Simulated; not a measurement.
hypothetical HgI2 (2H-MoS2 type, space group P6_3/mmc)

```xyz
6
Lattice="4.1550 0.0000 0.0000 -2.0775 3.5983 0.0000 0.0000 0.0000 14.3911" Properties=species:S:1:pos:R:3 pbc="T T T"
Hg     0.0000     2.3989     3.5978
Hg     2.0775     1.1994    10.7933
I      0.0000     2.3989     8.8860
I      2.0775     1.1994     1.6904
I      2.0775     1.1994     5.5051
I      0.0000     2.3989    12.7007
```

The slice is a (0001) plane (indices of the conventional cell) through the point (0.667, 0.333, 0.383) (fractional), spanned by u = [110] and v = [1 -1 0] in vectors of this cell: u (4.15 Å) and v (7.20 Å, at 90° to u). It covers one period; positions are fractions (u, v).

Calculation: r2SCAN+rVV10 (plane waves to 500 eV, PAW, scalar-relativistic). k mesh 9×9×3. Near the nuclei the fields are pseudised (PAW); where an atom keeps semicore shells as valence, they peak there. HgI2 was placed on the 2H-MoS2 prototype; in this space group it isn't among the measured cells at hand, so it is a hypothetical phase, unless it forms under other conditions; the measured ambient cells at hand have space group No. 36 or 137. HgI2 was relaxed with its symmetry unable to fall. Spin-orbit coupling is left out, though Hg and I are heavy. The PAW data are the program's earlier set.

Q: Predict the map of the electrostatic potential energy of an electron, from the cell's mean on the slice.

A: 
```
|xxxxxx  **@@@@@@**  xxxx|
|xxxxxx::##@@@@@@##::xxxx|
|    ::##@@@@@@@@@@##::  |
|****##%%@@@@@@@@@@%%##**|
|%%%%@@@@@@@@@@@@@@@@@@%%|
|@@@@@@%%##******##%%@@@@|
|@@@@%%**::      ::**%%@@|
|@@%%##::xxxxxxxxxx::##%%|
|@@%%++  xxxxxxxxxx  ++%%|
|@@%%++  xxxxxxxxxx  ++%%|
|@@@@**  xxxxxxxxxx  **@@|
|@@@@##::xxxxxxxxxx::##@@|
|@@@@@@##::      ::##@@@@|
|@@@@@@%%##******##%%@@@@|
|@@@@@@@@@@%%%%%%@@@@@@@@|
|****##%%@@@@@@@@@@%%##**|
|    ::**%%@@@@@@%%**::  |
|xxxxxx::##%%@@%%##::xxxx|
|xxxxxx  ++%%@@%%++  xxxx|
|xxxxxx  ++%%@@%%++  xxxx|
```
Scale: ten equal steps from -2.00 (start of ' ') to 6.74 (end of '@'), in the order ' .:-=+*#%@'. Values: electrostatic potential energy of an electron, from the cell's mean, in eV. The map has 12 points along u (two characters each, u = 0 at the left) and 20 along v (v = 0 in the bottom row). Points within 1 Å of a nucleus are blanked (x), as the pseudised field means little there. Values under -2 eV are set to -2. The zero, the cell's mean, hangs on the PAW cores.
